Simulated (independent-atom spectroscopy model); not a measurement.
Calculated: angle-resolved photoelectron peak ratio of a uniform film on a substrate, with effective attenuation lengths from TPP-2M inelastic mean free paths (nominal band gaps) corrected for elastic scattering by the single-scattering albedo, Dirac-Hartree-Slater cross sections, magic-angle geometry in the dipole approximation. Angles are from the surface normal. Film AlAs (3.69 g/cm³) on GaAs (5.32 g/cm³), photon energy 1486.7 eV, peaks Al 2s (film) and Ga 2p3/2 (substrate).

Attenuation lengths: 2.61 nm for the film peak in the film, 0.903 nm for the substrate peak in the film and 0.826 nm in the substrate.

Question: The model is R = R∞·[1 − exp(−d/(L_f cos θ))]/exp(−d/(L_s cos θ)), with L_f and L_s the lengths of the film and substrate peaks in the film, and R∞ = 0.1104 the ratio of the two bulk signals. How thick is the film?

```tsv
emission angle (°)	film/substrate ratio
0	1.83
10	1.94
20	2.33
30	3.25
40	5.58
45	8.19
50	13.4
55	25.5
```

Answer: d = 2.9 nm. At normal emission 1 − exp(−d/L_f) = 0.670 and exp(−d/L_s) = 0.0403, which gives R ≈ 1.83.
